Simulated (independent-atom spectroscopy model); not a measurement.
Model calculation of the refractive index n = 1 − δ + i β from Henke atomic scattering factors, independent atoms; the tables cover 30 eV to 30 keV.

The intended calculation: ZnCrPO₅, density 4.02 g/cm³, photon energy 1253.6 eV.

Q: This was typed. What does the program do?

```yaml
formula: ZnCrPO5
density: 4.02   # g/cm3
photon_energy: 12   # eV
```

A: It refuses the input: photon energy outside the tables. The typed 12 eV is below 30 eV. The sound input gives δ = 4.776e-04 and β = 1.317e-04.
